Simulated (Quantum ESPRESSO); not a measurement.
Quadrupole interaction in CaHClO (changed cell)

```
CELL_PARAMETERS angstrom
      3.83114     0.00000     0.00000
     -1.91557     3.31787     0.00000
      0.00000     0.00000    10.00603
ATOMIC_POSITIONS crystal
  Ca 0.33333 0.66667 0.99830
  Ca 0.66667 0.33333 0.49830
  H  0.00000 0.00000 0.16639
  H  0.00000 0.00000 0.66639
  Cl 0.33333 0.66667 0.31830
  Cl 0.66667 0.33333 0.81830
  O  0.00000 0.00000 0.06881
  O  0.00000 0.00000 0.56881
```
The cell was made here from a computed Materials Project entry: strained by +2 % along the unique axis and by -1 % across it, atoms relaxed (PBE without dispersion, pw.x of a modified build of Quantum ESPRESSO, symmetry kept). The parent is CaHClO in P6₃mc; whether this form has been observed was not checked. Stability against distortions was not tested.

Convention: |Vzz| is the largest principal value, η_Q = (Vxx − Vyy)/Vzz, |C_Q| = |eQVzz/h|. Cores are frozen. Against all-electron runs on small test molecules, this scheme's |Vzz| missed by −3 to +1 % on H, −3 to −9 % on Cl, −2 to +6 % on O. Ca had no test against all-electron runs.

Quadrupole moments taken as inputs (sizes, barn, from the tables of PySCF and pymatgen): ⁴³Ca 0.0408, ²H 0.00286, ³⁵Cl 0.0817, ¹⁷O 0.0256.

### Question
What do the calculations give at each independent site (field gradients by PBE PAW (JTH datasets; density from pw.x of Quantum ESPRESSO, gradients reconstructed from it by a script), 30 Ha, k-mesh 7×7×3 through Γ)?

### Answer
```tsv
site	site symmetry	Vzz (a.u.)	η_Q	∣C_Q∣ (MHz)
Ca (atoms 1, 2)	3m	0.394	0.00	3.77 (⁴³Ca)
H (atoms 3, 4)	3m	0.420	0.00	0.28 (²H)
Cl (atoms 5, 6)	3m	0.191	0.00	3.66 (³⁵Cl)
O (atoms 7, 8)	3m	1.194	0.00	7.18 (¹⁷O)
```
